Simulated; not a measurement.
AuI:
```xyz
8
Lattice="4.3823 0.0000 0.0000 0.0000 4.3823 0.0000 0.0000 0.0000 14.4092" Properties=species:S:1:pos:R:3 pbc="T T T"
Au     3.2867     1.0956    10.8069
Au     1.0956     1.0956     3.6023
Au     1.0956     3.2867    10.8069
Au     3.2867     3.2867     3.6023
I      0.0000     2.1911     8.6910
I      0.0000     2.1911     1.4865
I      2.1911     0.0000     5.7181
I      2.1911     0.0000    12.9227
```

Relaxed with r²SCAN. Special points in fractions of this cell's reciprocal vectors: Γ (0.000, 0.000, 0.000); X (0.000, 0.500, 0.000); M (0.500, 0.500, 0.000); Z (0.000, 0.000, 0.500); R (0.000, 0.500, 0.500); A (0.500, 0.500, 0.500).

Question: List the band energies nearest the valence-band maximum at these points for r²SCAN (plane waves, PAW).

Answer: In eV from the valence-band maximum; about four levels below and three above (degenerate sets whole), none deeper than 8.9 eV; points with the same levels are listed once.

```json
[
 {"k": "Γ", "below": "-0.84 -0.84 0.00 0.00", "above": "2.23 2.87 3.20"},
 {"k": "X", "below": "-1.08 -1.08 -1.06 -1.06", "above": "1.97 1.97 2.96 2.96"},
 {"k": "M", "below": "-0.96 -0.96 -0.31 -0.31", "above": "2.17 2.17 2.42 2.42"},
 {"k": "Z", "below": "-0.76 -0.76 -0.03 -0.03", "above": "2.65 2.65 3.28 3.28"},
 {"k": "R", "below": "-1.07 -1.07 -1.07 -1.07", "above": "2.45 2.45 2.45 2.45"},
 {"k": "A", "below": "-0.87 -0.87 -0.31 -0.31", "above": "2.41 2.41 2.55 2.55"}
]
```

Space group P4_2/ncm. The first step of the workflow began from a Materials Project structure, measured or hypothetical; the Crystallography Open Database files this formula in space group No. 138, but the cells were not matched. Whether it is the stable phase at ambient conditions was not checked. The cell was relaxed with r²SCAN under the symmetry of its start; whether a distortion lowers the energy is not shown. A crystal of weakly bound layers computed without a dispersion correction: the cell and the soft elastic constants depend strongly on that. Scalar-relativistic: spin–orbit coupling is off unless named, which matters more the heavier the elements.

Potentials: the later of the program's two PAW sets.
